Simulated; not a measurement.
Which arrangement of a defect in rutile SnO2 is lowest?

Calculated with an electronic-structure code (density functional theory, PAW, plane waves); no spin–orbit coupling unless a column names it. Supercell Sn24O49, charge 0, a = 9.538 Å, b = 9.538 Å, c = 9.636 Å, α = 90.00°, β = 90.00°, γ = 90.00°, the single k point (¼, ¼, ¼) without its symmetry partners. All starts hold the same atoms, so total energies compare directly. Each was relaxed with PBEsol in a fixed cell; other functionals are single points on PBEsol atoms.

Starts (places in fractions of the cell):
- start 1: O started at a second open point at (0.750, 0.500, 0.583)
- start 2: O started midway between two neighbours at (0.673, 0.327, 0.500)
- start 3: O started in the widest void at (0.394, 0.394, 0.859)
- start 4: O started on a Sn site and Sn started in the widest void, 1.86 Å apart on the ideal sites at (0.500, 0.500, 0.333; 0.691, 0.462, 0.325)
- start 5: an added O started as a split pair with an O atom at (0.597, 0.403, 0.500)

**Question.** Which start is likely to end lowest, and by about how much?

**Answer.** All starts ended in one structure, by their energies and neighbours.

```csv
start,PBEsol energy above the lowest (eV),HSE06 energy above the lowest (eV),"moment (μB; PBEsol, HSE06)",nearest atoms at the end (Å)
start 1,0.00,0.00,0 (no spin),"O 1.49, Sn 2.04, Sn 2.20, O 2.48"
start 2,0.00,0.00,0 (no spin),"O 1.49, Sn 2.04, Sn 2.20, O 2.48"
start 3,0.00,0.00,0 (no spin),"O 1.49, Sn 2.04, Sn 2.20, O 2.49"
start 4,0.00,0.00,0 (no spin),"O 1.49, Sn 2.04, Sn 2.20, O 2.48"
start 5,0.00,0.00,0 (no spin),"O 1.49, Sn 2.04, Sn 2.20, O 2.48"
```

In start 3, start 4 an atom moved over 1.2 Å, so the end is another structure than the start's name says. All ends ran without spin; a pair of light atoms that share a site can have a triplet below.

Nearest atoms count from the first placed atom, else from the first vacant site. Each end is a point of small forces, not tested as a minimum, and a lower structure may exist that no start reached.

Run times: 10 timed runs behind this (inputs of 73 atoms) took 19 to 71 s of wall time each (median 60 s), on one NVIDIA H100 GPU, with 2 threads of AMD EPYC 7R13. Of these: PBEsol relaxation (4 runs), 19 to 69 s each; HSE06 single point (5 runs), 45 to 71 s each. Launch command of the longest: `dft run in.yaml --threads 2 --pin off --max-ram 20900MiB --runs-dir r --events-out ev --progress --plain --backend cuda --devices 0, --max-vram 18GiB`. The times give a sense of scale, and aren't a controlled comparison. The hosts were shared, so the times are rough. The program was a development build.
